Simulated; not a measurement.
**Stability test of a IrRu₃ cell**

Theory: DFT PBE, scalar-relativistic, plane waves, PAW. Cutoff 420 eV; k points 12×12×12 on the computed 4-atom cell (Γ-centred); Gaussian smearing, width 0.10 eV; no spin polarisation.

The cell below (4 atoms, Pm-3m (No. 221)) is relaxed within its symmetry. It is a trial structure, and others of IrRu₃ can lie lower.

```xyz
4
Lattice="3.8233 0.0000 0.0000 0.0000 3.8233 0.0000 0.0000 0.0000 3.8233" Properties=species:S:1:pos:R:3 pbc="T T T"
Ru    0.0000    1.9117    1.9117
Ru    1.9117    0.0000    1.9117
Ru    1.9117    1.9117    0.0000
Ir    0.0000    0.0000    0.0000
```

For the test a repeat of it with 8 atoms was strained at random by about 1.5 %, the atoms were moved at random (σ = 0.15 Å), and all was relaxed without symmetry on a coarse k mesh with 0.1 eV smearing.

For metals, differences of a few meV/atom aren't resolved. Spin–orbit coupling is left out.

**Question.** Does it come back?

**Answer.** It returns to Pm-3m (No. 221), within 1 meV/atom of the start's energy. No instability shows in this cell, though one random start can't exclude a very soft mode.

Cost: 3 runs of about 8.1 core-minutes in all, on Arm Neoverse V2 (shared hosts).